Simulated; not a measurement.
ZnSiP2 (chalcopyrite), relaxed with HSE06 (plane waves, PAW): a = b = 5.4028 Å, c = 10.4647 Å, α = β = γ = 90.00°.

| Quantity | Value |
|---|---|
| gap (eV) | 2.00 |
| B₀ by P(V) fit (GPa) | 91.9 |

### Question
The same phase is relaxed and computed with LDA in the same code. What are the cell and these values now?

### Answer
a = 5.3060 Å, b = 5.3060 Å, c = 10.3814 Å, α = 90.00°, β = 90.00°, γ = 90.00°.

gap (eV): 1.11
B₀ by P(V) fit (GPa): 97.8

All cells were relaxed under the symmetry of their starts (and spin orders); stability against distortions was not tested throughout.

Potentials: the later of the program's two PAW sets.

The program is a plane-wave DFT code.
